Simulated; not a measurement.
Al₂HgSe₄:
```
Al2HgSe4
1.0
   -2.90468     2.90468     5.41126
    2.90468    -2.90468     5.41126
    2.90468     2.90468    -5.41126
Al Hg Se
2 1 4
Cartesian
  2.90468   0.00000   2.70563
  0.00000   0.00000   5.41126
  0.00000   0.00000   0.00000
  4.22819   1.56423  -1.49008
  1.56423   1.58117   1.49008
 -1.32351   1.34045   3.92118
  1.34045   1.32351   6.90134
```

Relaxed with r²SCAN.

Task: Give the Bader charges and basin volumes of the independent atoms, DFT-r²SCAN with PAW potentials.

Result: 

```
atom  Bader charge (e)  Bader volume (Å³)
----  ----------------  -----------------
Al1              +2.22                6.4
Al2              +2.22                6.4
Hg3              +0.45               26.1
Se4              -1.22               36.0
```

Space group I-4. The workflow started from a Materials Project entry (that database holds measured and hypothetical structures alike); the Crystallography Open Database files this formula in space group No. 82, but the cells were not matched. Whether it is the stable phase at ambient conditions was not checked. The cell was relaxed with r²SCAN under the symmetry of its start; whether a distortion lowers the energy is not shown. Scalar-relativistic: spin–orbit coupling is off unless named, which matters more the heavier the elements.

Potentials: the later of the program's two PAW sets.
